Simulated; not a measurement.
Y2CTe2:
```
CELL_PARAMETERS angstrom
      3.64253     0.00000     0.00000
     -1.82126     3.15452     0.00000
      0.00000     0.00000    41.00000
ATOMIC_POSITIONS crystal
  Te 0.33333 0.66667 0.40822
  Y  0.66667 0.33333 0.46698
  C  0.00000 0.00000 0.50000
  Y  0.33333 0.66667 0.53302
  Te 0.66667 0.33333 0.59178
```
Free-standing layer in the xy plane with vacuum along z and no interaction between images.

Relaxed with PBE.

Question: All from PBE in a plane-wave PAW code, unless another level is named. Give the electronic character.

Answer: metallic.

Question: Predict the work function.

Answer: 5.18 eV.

Question: What about the gap with spin–orbit coupling?

Answer: none.

Space group P-3m1 (M2XT2 MXene (fcc sites)-type). The layer was typed in or built on a layer type; whether it exists free-standing was not checked. Symmetry was held in the PBE relaxation; its stability against distortions is not shown here. No spin polarisation was allowed. Scalar-relativistic: spin–orbit coupling is off unless named, which matters more the heavier the elements.

Potentials: the later of the program's two PAW sets.
